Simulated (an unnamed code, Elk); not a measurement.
## E(q) of Eu (Im-3m)

Geometry: a structure as deposited in COD; nothing is relaxed.

Common settings: LDA, 12×12×12 k mesh, Fermi–Dirac smearing of 0.05 eV. PAW means the unnamed code on its default frozen-core files; LAPW is all-electron LAPW in the unnamed code; Elk is version 11.2.3 with local patches, all-electron APW+lo. Site moments are integrated in spheres about the atoms, whose radii differ between the methods.

The reference run was typed so:

```yaml
crystal:
  lattice:
    - [-2.303, 2.303, 2.303]
    - [2.303, -2.303, 2.303]
    - [2.303, 2.303, -2.303]
  atoms:
    - { symbol: Eu, position: [0.0, 0.0, 0.0], spin: 7.1, spin_axis: [1.0, 0.0, 0.0] }
magnetization:
  noncollinear: true
  spin_spiral: { q: [0.0, 0.0, 0.0] }
kpoints:
  mp_grid: { grid: [12, 12, 12] }
scf:
  occupations: { method: fermi_dirac, width: 0.05 }
hamiltonian:
  xc: lda
  pseudopotentials: { kind: paw }
output:
  eigenvalues: false
```

Command: `dft run input.yaml --threads 2 --pin off --max-ram 5120MiB --backend cpu --events-out ev --progress --plain --runs-dir out`

The input for «spiral at 1 of the way from Γ to P» by LAPW differs from it in these lines, output keys apart:

```diff
-  spin_spiral: { q: [0.0, 0.0, 0.0] }
+  spin_spiral: { q: [0.25, 0.25, 0.25] }
-  mp_grid: { grid: [12, 12, 12] }
+  mp_grid: { grid: [12, 12, 12], shift: [0.5, 0.5, 0.5] }
-  pseudopotentials: { kind: paw }
+  pseudopotentials: { kind: all_electron, lapw: { basis_error: 0.0005 } }
```

Flat spirals without spin–orbit coupling: moments start in the xy plane and turn about z by q·R from cell to cell, and their directions inside a cell are free. q runs from Γ to P = (0.250, 0.250, 0.250) in reciprocal cell vectors. Energies count from each method's run at q = 0. Each q is a vector of the k mesh, and the mesh is shifted by q/2 where needed, so that both spin components are sampled on the same points as at q = 0.

Task: Where along the line is the energy lowest?

Result: The lowest point lies at 0.333 of the way, 7.2 meV/cell under q = 0, so a modulated state wins along this line.
```csv
fraction of Γ–P,|q| (1/Å),ΔF PAW (meV/cell),ΔF LAPW (meV/cell),ΔF Elk (meV/cell),"largest moment, PAW (μB)"
0.000,0.000,0.0,0.0,0.0,7.06
0.333,0.394,-7.2,–,-8.8,7.09
0.667,0.788,+12.5,+12.2,–,7.01
1.000,1.181,+21.1,+20.8,–,6.98
```

Task: A further pair of PAW runs: spiral at 0.333 of the way from Γ to P, mesh halved and not shifted, against the same at q = 0. What is the energy difference?

Result: -9.4 meV/cell, with a largest moment of 7.09 μB. The halved mesh isn't converged.

Elk makes no search for lower states. The PAW files were made with PBE; the program remakes their cores once for the run's functional and then keeps them frozen. Without U a semilocal functional puts the f levels too near the Fermi level, which can change moments and the order of magnetic states; site and cell moments are spin moments. Spin–orbit coupling is left out although heavy atoms are present. In at least one run the program's final test of stability wasn't made or came to no verdict. With open f shells a run can end in a state that isn't the lowest. None of this fixes the real material's magnetic order: only patterns that fit the cell were computed, without spin fluctuations and on one mesh and smearing, with a functional that can overstate moments. Left out because it ended on other moments than the unnamed-code runs: Elk, spiral at 1 of the way from Γ to P.

Wall time of the runs: unnamed code (9 runs), 9.5 s to 3.5 min each. They ran on 2 threads of Arm Neoverse V1. The hosts were shared, so the times are rough. The unnamed code was a development build.
